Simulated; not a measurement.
The relaxed structure here is a generated cell of TiC: the first start was made by placing the elements on the sites of a structure type, and the end was not matched to a known phase here, so it may be hypothetical. Known forms of TiC include space group No. 225.

One stationary structure of TiC. Space group P6₃/mcm (No. 193). Method: PBE (plane waves to 420 eV, PAW, scalar-relativistic).

```cif
data_C6Ti6
_chemical_formula_sum 'Ti6 C6'
_space_group_name_H-M_alt 'P 1'
_space_group_IT_number 1
_cell_length_a 5.50146
_cell_length_b 5.50146
_cell_length_c 5.09715
_cell_angle_alpha 90.000
_cell_angle_beta 90.000
_cell_angle_gamma 120.000
loop_
_space_group_symop_operation_xyz
  'x, y, z'
loop_
_atom_site_label
_atom_site_type_symbol
_atom_site_fract_x
_atom_site_fract_y
_atom_site_fract_z
_atom_site_occupancy
Ti1 Ti 0.00000 0.36318 0.75000 1
Ti2 Ti 0.00000 0.63682 0.25000 1
Ti3 Ti 0.36318 0.00000 0.75000 1
Ti4 Ti 0.63682 0.00000 0.25000 1
Ti5 Ti 0.63682 0.63682 0.75000 1
Ti6 Ti 0.36318 0.36318 0.25000 1
C1 C 0.00000 0.00000 0.75000 1
C2 C 0.00000 0.00000 0.25000 1
C3 C 0.33333 0.66667 0.00000 1
C4 C 0.33333 0.66667 0.50000 1
C5 C 0.66667 0.33333 0.00000 1
C6 C 0.66667 0.33333 0.50000 1
```

```yaml
volume_per_atom: 11.13 Å³
band_gap: zero (metallic)
Density of states at the Fermi level: about 0.42 states/eV/atom (0.05 eV Fermi–Dirac broadening, 10×10×9 k-mesh)
shortest_distances: C–Ti 2.00 Å; C–C 2.55 Å; Ti–Ti 2.96 Å
k-mesh: 10×10×9
```

Band energies at high-symmetry points (eV from the Fermi level; labels of this space group; no spin-orbit coupling), from −5 eV up to 2.0 eV:

```csv
point,energies
Γ,-4.29 -4.10 -4.06 -4.06 -3.23 -3.23 -3.14 -3.14 -2.87 -2.87 -2.63 -2.63 -1.45 -1.45 -0.31 0.15 0.15 0.20 0.88 1.07 1.07 1.34 1.34 1.45 1.45 1.55 1.55
M,-4.52 -4.30 -4.23 -4.21 -3.03 -3.01 -2.80 -2.78 -2.44 -2.38 -2.37 -1.48 -1.46 -0.55 -0.46 0.07 0.62 0.85 0.92 1.75 1.76 1.87 1.99
K,-4.77 -4.54 -4.23 -4.23 -2.81 -2.81 -2.78 -2.78 -2.73 -2.62 -1.90 -1.90 -1.48 -0.64 -0.13 -0.13 0.87 0.87 1.66 1.75 1.75
A,-4.03 -4.03 -4.03 -4.03 -2.71 -2.71 -2.53 -2.53 -2.53 -2.53 -2.41 -2.41 -2.17 -2.17 -2.17 -2.17 -1.42 -1.42 0.39 0.39 0.39 0.39
L,-4.13 -4.13 -3.64 -3.64 -3.58 -3.58 -2.86 -2.86 -2.84 -2.84 -2.43 -2.43 -2.04 -2.04 -1.65 -1.65 -1.42 -1.42 0.21 0.21 1.65 1.65 1.77 1.77 1.92 1.92
H,-3.97 -3.97 -3.78 -3.78 -3.78 -3.78 -2.83 -2.83 -2.83 -2.83 -2.22 -2.22 -1.89 -1.89 -1.89 -1.89 -1.64 -1.64 1.22 1.22 1.26 1.26 1.26 1.26
```

No spin polarisation in the result.

The run could not lose the symmetry of its start, so the end can be a saddle point.

It was reached from a disturbed copy of a Amm2 (No. 38) cell, against which it lies -0.52 eV/atom.
